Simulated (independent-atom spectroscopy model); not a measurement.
Calculated thin-foil intensities (RBEB ionisation, xraylib yields and rates) for an ideal detector. Only a fixed set of main lines is modelled (Kα, Kβ; from Sc Lℓ, Lη, Lα, Lβ1-4,6,15, Lγ1-3; from Gd Mα and Mβ, which are rough), and Siegbahn partners within 80 eV are merged at their weighted mean. Lines under 0.5 % are left out. Conditions: 80 keV beam, spectrum up to 20 keV.

Task: Which composition gives this spectrum?

```csv
energy (keV),relative intensity
0.392,28.2
3.954,3.9
4.331,1.2
4.465,100.0
4.827,44.1
4.897,17.3
4.994,0.87
5.157,15.8
5.531,7.1
5.804,4.0
```

In this model the signal per atom, relative to the largest, is 0.563 for the peak at 0.392, 1.00 for the peak at 4.465.

A. Ba₂N
B. Ba₃N
C. BaN₂
D. Ba₂N₃

Result: A. Assignments: 0.392 N Kα1,2, 3.954 Ba Lℓ, 4.331 Ba Lη, 4.465 Ba Lα1,2, 4.827 Ba Lβ1, 4.897 Ba Lβ3,4, 4.994 Ba Lβ6, 5.157 Ba Lβ2,15, 5.531 Ba Lγ1, 5.804 Ba Lγ2,3. Intensity over signal per atom gives N 28.2/0.563 ≈ 50, Ba 100.0/1.00 ≈ 100, in the ratio 1 : 2.
